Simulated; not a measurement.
# Sr₂ZrTiO₆: computed property card

Sr$_{2}$ZrTiO$_{6}$:
```yaml
crystal:
  lattice:
    - [4.03105, 0.00000, 0.00000]
    - [0.00000, 4.03105, 0.00000]
    - [0.00000, 0.00000, 7.99493]
  atoms:
    - { symbol: Sr, position: [0.00000, 0.00000, 0.76418] }
    - { symbol: O, position: [0.50000, 0.50000, 0.76172] }
    - { symbol: Ti, position: [0.50000, 0.50000, 0.00000] }
    - { symbol: O, position: [0.50000, 0.00000, 0.00000] }
    - { symbol: O, position: [0.00000, 0.50000, 0.00000] }
    - { symbol: Sr, position: [0.00000, 0.00000, 0.23582] }
    - { symbol: O, position: [0.50000, 0.50000, 0.23828] }
    - { symbol: Zr, position: [0.50000, 0.50000, 0.50000] }
    - { symbol: O, position: [0.50000, 0.00000, 0.50000] }
    - { symbol: O, position: [0.00000, 0.50000, 0.50000] }
```

Space group P4/mmm (No. 123); conventional cell a = 4.031 Å, b = 4.031 Å, c = 7.995 Å, α = 90.00°, β = 90.00°, γ = 90.00°.

Method: plane-wave PAW PBEsol. Geometry: relaxed at this level of theory. Other levels are named where they apply.

### Cell and energy

- Volume per atom = 12.99 Å³
- Density = 5.24 g/cm³
- Formation energy from the elements (no fitted shifts) = -3.22 eV/atom

### Electronic structure

* **Band gap**: 1.84 eV (indirect)
* **Valence-band maximum**: at M
* **Conduction-band minimum**: at Γ
* **Smallest direct gap on the standard path**: 2.09 eV
* **Electron effective mass**: 0.44 along x (mₑ)
* **Electron effective mass with spin–orbit coupling**: 0.44 along x (mₑ)
* **Hole effective mass**: 0.92, 0.92, 25 mₑ (principal values)
* **Hole effective mass with spin–orbit coupling**: 0.93, 0.93, 13 mₑ (principal values)
* **HSE06 gap on the PBEsol cell**: 3.35 eV
* **Gap with spin–orbit coupling**: 1.84 eV

### Magnetism

- Magnetic order = non-magnetic (starting moments vanished)

### Mechanics

- Bulk modulus (Birch–Murnaghan fit): 171 GPa
- Pressure derivative B′: 4.4
- Elastic constants (relaxed ions, GPa): C11 = 342, C12 = 85.7, C13 = 85.0, C33 = 347, C44 = 87.8, C66 = 88.9
- Mechanical stability: stable (all eigenvalues of C positive)
- Hill bulk and shear moduli: 171 and 103 GPa
- Young's modulus: 257 GPa
- Poisson's ratio: 0.25
- Debye temperature from the elastic constants: 622 K

### Dielectric response

Electronic dielectric constant ε∞ (DFPT): 5.35 (xx = yy), 5.32 (zz)
Born charges (a third of the trace): Sr +2.55, O -3.06 to -3.01, Ti +6.73, Zr +6.40 e

### Phonons

Highest zone-centre frequency (without LO–TO term): 774 cm⁻¹
Zone-centre stability: unstable, softest mode 212i cm⁻¹

The start of the workflow was typed in or built on a structure type; neither database checked (COD, Materials Project) lists it. Whether it is the stable phase at ambient conditions was not checked. Symmetry was held in the PBEsol relaxation. The workflow began spin-polarised and lost its moments. The references are the lowest solids computed at this level, not always the standard phases (solids in place of the gases). Scalar-relativistic: spin–orbit coupling is off unless named, which matters more the heavier the elements.

Potentials: the earlier of the program's two PAW sets. The files were generated under PBE; for other functionals the program regenerates the frozen cores, and for LDA and PBEsol the local potential too.
